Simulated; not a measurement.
Q: CoPdO2 in space group R-3m (No. 166; Co on 3b, Pd on 3a, O on 6c) is relaxed with plane-wave PAW PBEsol. What lattice parameters of the conventional cell result?

A: a = 2.814 Å, c = 17.642 Å.

Q: Give the free coordinates with the occupied sites.

A: In one choice of origin and axes:

| atom | site | symmetry | x | y | z |
|---|---|---|---|---|---|
| Co | 3b | -3m | 0.0000 | 0.0000 | 0.5000 |
| Pd | 3a | -3m | 0.0000 | 0.0000 | 0.0000 |
| O | 6c | 3m | 0.0000 | 0.0000 | 0.1126 |

Q: Is it a metal or does it have a gap at this level?

A: No gap at this level.

The PBEsol relaxation kept the symmetry of its start; of distortions, only those at the zone centre were tested. The workflow began spin-polarised and lost its moments. No Hubbard U is applied. The compound may be a true metal, but semilocal functionals without U, or a wrong spin order, can also close a gap. Spin–orbit coupling is left out wherever it is not named.

Potentials: the earlier of the program's two PAW sets. The files were generated under PBE; for other functionals the program regenerates the frozen cores, and for LDA and PBEsol the local potential too.
